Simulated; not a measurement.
Input file for the program:

Input:
```yaml
crystal:
  lattice:
    - [-2.5853711071, 2.5853711071, 2.5853711071]
    - [2.5853711071, -2.5853711071, 2.5853711071]
    - [2.5853711071, 2.5853711071, -2.5853711071]
  atoms:
    - { symbol: Ge, position: [0.0, 0.0, 0.0] }
    - { symbol: F, position: [0.0, 0.6229271715, 0.0] }
    - { symbol: F, position: [0.3770728285, 0.3770728285, 0.3770728285] }
    - { symbol: F, position: [0.6229271715, 0.0, 0.0] }
    - { symbol: F, position: [0.0, 0.0, 0.6229271715] }
kpoints:
  mp_grid: { grid: [8, 8, 8] }
basis: { xc_grid: 2 }
hamiltonian:
  xc: lda
  pseudopotentials: { kind: paw }
scf:
  occupations: { method: gaussian, width: 0.01 }
relax:
  f_tol: 0.002
  max_steps: 60
  cell: { stress_tol: 0.015 }
output: { eigenvalues: true }
```

Output (shortened):

```
Pseudopotential: Ge, paw, valence charge 14
Pseudopotential: F, paw, valence charge 7
Functional definition: SPW92
Crystal: 5 atoms, lattice volume = 69.124 Å³
Basis set: ecut = 420 eV, 1409 PW (Γ), exchange–correlation on 60×60×60 points (8 copies of the dense FFT grid, shifted against one another)
Bands: 26, of which v1, the nominal top of the filled ones, is band 21 counted from 1 (20 counted from 0)
Symmetry: 24 space group operations
Space group: I-43m (ITA 217), of the structure as read, at distance tolerance 4.1e-5 Å
k-points: 29 of 512 (time reversal used)
SCF iter   1: F=—  HF=-7391.059689 eV  |F-HF|=—  |Δ(HF+E_count)|=         —  Δρ=1.97e-2  dr2=1.91e-1  ethr=1.77e-3  ⟨swp⟩=6.6  Hψ=3465  notcnv=0
preconditioner: auto → Resta (q_TF=auto, 2.511 Å⁻¹)
SCF iter   2: F=—  HF=-7391.003997 eV  |F-HF|=—  |Δ(HF+E_count)|=   5.57e-2  Δρ=4.43e-3  dr2=3.28e-3  ethr=4.54e-4  ⟨swp⟩=2.1  Hψ=1402  notcnv=0  defer=29
SCF iter   3: F=—  HF=-7391.002775 eV  |F-HF|=—  |Δ(HF+E_count)|=   1.22e-3  Δρ=1.71e-3  dr2=9.77e-4  ethr=7.81e-6  ⟨swp⟩=2.0  Hψ=1448  notcnv=0  defer=29
SCF iter   4: F=—  HF=-7391.002521 eV  |F-HF|=—  |Δ(HF+E_count)|=   2.54e-4  Δρ=4.94e-4  dr2=7.90e-5  ethr=2.33e-6  ⟨swp⟩=3.0  Hψ=1339  notcnv=0  defer=29
SCF iter   5: F=—  HF=-7391.002462 eV  |F-HF|=—  |Δ(HF+E_count)|=   5.97e-5  Δρ=8.61e-5  dr2=4.54e-6  ethr=1.88e-7  ⟨swp⟩=2.0  Hψ=986  notcnv=0  defer=29
SCF iter   6: F=-7391.002462 eV  HF=-7391.002462 eV  |F-HF|=4.77e-8  |Δ(HF+E_count)|=   6.45e-7  Δρ=1.53e-5  dr2=8.79e-8  ethr=2.38e-10  ⟨swp⟩=7.8  Hψ=3708  notcnv=0
SCF 1 converged in 6 iterations: F = -7391.002462 eV  dr2 = 8.79e-8
relax step   1: F+E_penalty+E_count = -7391.00246243 eV  Δ(F+E_penalty+E_count) = +0.000e0 eV  max|allowed force component| = 2.053e-4 eV/Å  Δτ_max = 0.0000 Å  P = -0.025 GPa  Ω = 69.124 Å³  (6 SCF iters, dr2 threshold 1.00e-7 eV, accepted)
Crystal: 5 atoms, lattice volume = 69.068 Å³
iter 1 solved again at ethr=7.03e-9 eV; its pass at ethr=3.10e-3 eV (dr2=2.95e-6 eV) is discarded
SCF iter   1: F=—  HF=-7391.002821 eV  |F-HF|=—  |Δ(HF+E_count)|=         —  Δρ=1.43e-4  dr2=2.52e-6  ethr=7.03e-9  ⟨swp⟩=2.0  Hψ=3671  notcnv=0
preconditioner: auto → Resta (q_TF=auto, 2.511 Å⁻¹)
SCF iter   2: F=—  HF=-7391.002821 eV  |F-HF|=—  |Δ(HF+E_count)|=   4.13e-7  Δρ=7.10e-5  dr2=5.72e-7  ethr=5.99e-9  ⟨swp⟩=3.0  Hψ=1201  notcnv=0
SCF iter   3: F=—  HF=-7391.002821 eV  |F-HF|=—  |Δ(HF+E_count)|=   6.82e-8  Δρ=1.62e-5  dr2=7.86e-8  ethr=1.36e-9  ⟨swp⟩=2.5  Hψ=1230  notcnv=0
SCF iter   4: F=-7391.002821 eV  HF=-7391.002821 eV  |F-HF|=3.66e-10  |Δ(HF+E_count)|=   3.29e-8  Δρ=1.99e-6  dr2=1.21e-9  ethr=3.67e-12  ⟨swp⟩=3.4  Hψ=3276  notcnv=0
SCF 2 converged in 4 iterations: F = -7391.002821 eV  dr2 = 1.21e-9
relax step   2: F+E_penalty+E_count = -7391.00282085 eV  Δ(F+E_penalty+E_count) = -3.584e-4 eV  max|allowed force component| = 2.327e-4 eV/Å  Δτ_max = 0.0004 Å  P = -0.002 GPa  Ω = 69.068 Å³  energy of the carried Pulay correction = +3.531e-4 eV  (4 SCF …
Crystal: 5 atoms, lattice volume = 69.068 Å³
iter 1 solved again at ethr=3.04e-7 eV; its pass at ethr=3.10e-3 eV (dr2=1.28e-4 eV) is discarded
SCF iter   1: F=—  HF=-7391.002279 eV  |F-HF|=—  |Δ(HF+E_count)|=         —  Δρ=1.64e-5  dr2=2.66e-8  ethr=3.04e-7  ⟨swp⟩=3.0  Hψ=5285  notcnv=0
preconditioner: auto → Resta (q_TF=auto, 2.511 Å⁻¹)
SCF iter   2: F=—  HF=-7391.002278 eV  |F-HF|=—  |Δ(HF+E_count)|=   7.63e-7  Δρ=7.21e-6  dr2=6.59e-9  ethr=6.33e-11  ⟨swp⟩=2.1  Hψ=1365  notcnv=0
SCF iter   3: F=—  HF=-7391.002278 eV  |F-HF|=—  |Δ(HF+E_count)|=  5.00e-11  Δρ=2.25e-6  dr2=5.32e-10  ethr=1.57e-11  ⟨swp⟩=2.0  Hψ=1068  notcnv=0
SCF iter   4: F=—  HF=-7391.002278 eV  |F-HF|=—  |Δ(HF+E_count)|=  5.37e-11  Δρ=2.18e-7  dr2=1.46e-11  ethr=1.27e-12  ⟨swp⟩=2.0  Hψ=1363  notcnv=0
SCF iter   5: F=-7391.002278 eV  HF=-7391.002278 eV  |F-HF|=1.82e-12  |Δ(HF+E_count)|=  4.55e-12  Δρ=6.18e-8  dr2=1.22e-12  ethr=1.00e-12  ⟨swp⟩=5.0  Hψ=2997  notcnv=0
SCF 3 converged in 5 iterations: F = -7391.002278 eV  dr2 = 1.22e-12
relax step   3: F+E_penalty+E_count = -7391.00227843 eV  Δ(F+E_penalty+E_count) = +5.424e-4 eV  max|allowed force component| = 2.899e-4 eV/Å  Δτ_max = 0.0000 Å  P = -0.011 GPa  Ω = 69.068 Å³  stress off target by 1.08e-2 GPa  SCF on the basis re-selected at …
basis re-selected at this cell: Δ(F+E_penalty+E_count) = +5.424e-4 eV, ΔP = -0.009 GPa vs the last step
the relaxation is at rest under the 24 symmetry operations that the run kept from its start: a minimum is not shown …
SCF converged after 5 iterations
Stability not checked: this state was not tested for a lower state beside it, because too few of the mixer's solves of this state at the end of the SCF gave a …
Free energy (F): -7391.002278 eV
Harris-Foulkes:  -7391.002278 eV  (|F-HF|=1.82e-12)
Internal energy: -7391.002278 eV  (E = F + TS)
E sigma→0 (E₀):  -7391.002278 eV
Fermi energy:    1.755819 eV
--- Per-component energies (eV) ---
  E_band       = -461.708011
  E_kinetic    = 929.281773
  E_local      = -5588.927552  (includes V_loc(G=0)·N_el)
  E_nonlocal   = 732.863695
  E_hartree    = 2263.008798
  E_xc         = -382.745236
  E_vxc        = -463.596734  (∫ρ·V_xc dr)
  E_paw        = -2698.877574  (= ΣΔE_a)
  E_vpaw       = -597.355109  (= ΣTr[D̂ρ^β])
  E_aug_tail   = 0.008325  (compensation charges beyond the density's cutoff)
  E_ewald      = -2647.975840
  E_core_change = 2.361333  (= ΣΔE_core)
  E_smearing   =  0.000000  (= −TS)
  E_closure    = 0.000000  (closes the sum)
  Σ components = -7391.002278   (vs F -7391.002278, Δ=0.00e0)
  [band-id]    e_kinetic+e_local+e_nonlocal+2·e_hartree+e_vxc+e_vpaw+e_augmentation_tail = -461.708007   (vs E_band -461.708011, Δ=3.85e-6)
--- Forces (eV/Å), atoms counted from 1 ---
  atom   1  Ge     0.00000000     0.00000000     0.00000000
  atom   2  F     -0.00028989     0.00028989    -0.00028989
  atom   3  F      0.00028989     0.00028989     0.00028989
  atom   4  F      0.00028989    -0.00028989    -0.00028989
  atom   5  F     -0.00028989    -0.00028989     0.00028989
  max |Σ_I F_I| component: 1.27e-17 eV/Å
--- Stress (GPa, compression-positive) ---
       -0.010818       0.000000       0.000000
        0.000000      -0.010818       0.000000
        0.000000       0.000000      -0.010818
  P = ⅓ Tr σ = -0.0108 GPa (-0.108 kbar)
--- Band table (eV; the first three rows and the last of 29) ---
  k-point 0: bands = ["-23.6073", "-23.6073", "-23.6073", "-22.8264", "-22.8264", "-22.0333", "-19.8978", "-19.8978", "-19.8978", "-6.0567", "-4.7286", "-4.7286", "-4.7286", "-2.0546", "-2.0546", "-2.0546", "-1.2490", "-1.2490", "-1.2490", "-1.2384", …
  k-point 1: bands = ["-23.6077", "-23.6065", "-23.6057", "-22.8265", "-22.8265", "-21.9897", "-19.9380", "-19.9213", "-19.8984", "-6.2547", "-4.7367", "-4.6509", "-4.4265", "-2.0908", "-2.0554", "-1.9816", "-1.4514", "-1.3765", "-1.2683", "-1.1874", …
  k-point 2: bands = ["-23.6086", "-23.6049", "-23.6013", "-22.8268", "-22.8267", "-21.8761", "-20.0460", "-19.9764", "-19.9001", "-6.5623", "-4.7554", "-4.4393", "-3.8523", "-2.1663", "-2.0445", "-1.8925", "-1.7941", "-1.5391", "-1.3282", "-1.1332", …
  k-point 28: bands = ["-23.5929", "-23.5929", "-23.5929", "-22.8285", "-22.8285", "-21.3512", "-20.2150", "-20.2150", "-20.2150", "-7.4572", "-3.1610", "-3.1610", "-3.1610", "-3.0101", "-3.0101", "-2.2375", "-2.2375", "-2.2375", "-0.8289", "-0.8289", …
--- Relaxed structure (2 steps of the walk, 2 accepted, 1 SCFs on fresh bases) ---
  F+E_penalty+E_count = -7391.00227843 eV   max|allowed force component| = 2.899e-4 eV/Å   (the final SCF, on the basis selected at the relaxed cell)
  cell:  # Å, volume = 69.0679 Å³
    - [-2.5846719378878342, 2.5846719378878342, 2.5846719378878342]
    - [2.5846719378878342, -2.5846719378878342, 2.5846719378878342]
    - [2.5846719378878342, 2.5846719378878342, -2.5846719378878342]
  atoms:
    - { symbol: Ge, position: [0.0, 0.0, 0.0] }
    - { symbol: F, position: [0.0, 0.6228276288438939, 0.0] }
    - { symbol: F, position: [0.37717237115610625, 0.37717237115610625, 0.37717237115610625] }
    - { symbol: F, position: [0.6228276288438939, 0.0, 0.0] }
    - { symbol: F, position: [0.0, 0.0, 0.6228276288438939] }
```

Cost: roughly 13 core-seconds on shared cores.

The workflow started from a Materials Project entry (that database holds measured and hypothetical structures alike); the Crystallography Open Database files this formula in space group No. 217, but the cells were not matched. Whether it is the stable phase at ambient conditions was not checked. The cell was relaxed with LDA under the symmetry of its start; whether a distortion lowers the energy is not shown. A crystal of weakly bound molecules computed without a dispersion correction: the cell and the soft elastic constants depend strongly on that. Scalar-relativistic: spin–orbit coupling is off unless named, which matters more the heavier the elements.

Potentials: the later of the program's two PAW sets.

The program is a plane-wave DFT code.
